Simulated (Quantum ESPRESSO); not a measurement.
```
Al3GaN4
1.0
    4.44545     0.00000     0.00000
    0.00000     4.44545     0.00000
    0.00000     0.00000     4.31341
Al Ga N
3 1 4
Direct
  0.50000   0.50000   0.00000
  0.00000   0.50000   0.50000
  0.50000   0.00000   0.50000
  0.00000   0.00000   0.00000
  0.74434   0.74434   0.25612
  0.74434   0.25566   0.74388
  0.25566   0.25566   0.25612
  0.25566   0.74434   0.74388
```
The cell was made here from a computed Materials Project entry: strained by -2 % along the cube axis and by +1 % across it, atoms relaxed (PBE without dispersion, pw.x of a modified build of Quantum ESPRESSO, symmetry kept). The parent is Al3GaN4 in P-43m; whether this form has been observed was not checked. Stability against distortions was not tested.

A lattice sum over point charges, one formal value an element (Al +3, Ga +3, N -3), with no Sternheimer factor, costs far less than a self-consistent run. Taken along the main axis of each site's self-consistent tensor, it gives:

```json
[
 {"site": "Ga (atom 4)", "V along that axis, point charges (a.u.)": "0.007"},
 {"site": "N (atoms 5, 6, 7, 8)", "V along that axis, point charges (a.u.)": "-0.018"}
]
```

How do the values of a PBE PAW density (pw.x of Quantum ESPRESSO, JTH datasets) with the all-electron reconstruction of Petrilli and co-workers compare?


| site | Vzz, PAW (a.u.) | PAW over point charges |
|---|---|---|
| Ga | 0.074 | 11 |
| N | 0.199 | -11 |
Along that axis the sign differs on N.  Cores are frozen. Against all-electron runs on small test molecules, this scheme's |Vzz| missed by −7 % on Al, −8 % on Ga, under 1 % on N.
